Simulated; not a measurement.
**A decomposition energy, worked out: Sn2As**

The calculation used DFT PBE, scalar-relativistic, plane waves, PAW. Settings: cutoff 420 eV, Γ-centred meshes spaced at most about 0.3 Å⁻¹, and about 0.25 Å⁻¹ or finer for metals (2π included), Gaussian smearing. No spin polarisation.

Energies over the elements count from the elements' standard structures at the same level, with no fitted energy shifts. The references include grey tin.

These are static total energies at zero pressure. In Sn2As P6/mmm, Sn4As3 R-3m an odd number of electrons in the primitive cell allows no gap without spin; a larger cell or a magnetic state could open one. The reference form of As is held partly by dispersion forces, which this level lacks.

A trial structure of Sn2As (reached from: EuHg2 type (P6/mmm); relaxed: space group P6/mmm (No. 191), a = 5.275 Å, c = 3.111 Å) has a formation energy of 0.275 eV/atom. At its composition the lowest mixture among the elements and 4 reference phases computed alike (others may be missing) consists of these:

```tsv
phase	source	ΔE_f (eV/atom)
Sn (solid)	element	0.000
Sn4As3 (R-3m)	COD	-0.074
```

Question: Write the balanced decomposition and find its energy per atom, per formula unit and per mole of formula units.

Answer: Balancing Sn and As gives 3 Sn2As → 2 Sn + Sn4As3. The left side holds 9 atoms, and the products take 2/9 (Sn) and 7/9 (Sn4As3) of them. The mixture therefore lies at 2/9 × (0.000) + 7/9 × (-0.074) = -0.058 eV/atom. The reaction energy is -0.058 − (0.275) = -0.333 eV/atom. Times 3 atoms that is -0.999 eV per Sn2As, and times 96.485 it is -96 kJ per mole of Sn2As. Decomposition is downhill, so the trial structure is unstable against this mixture.
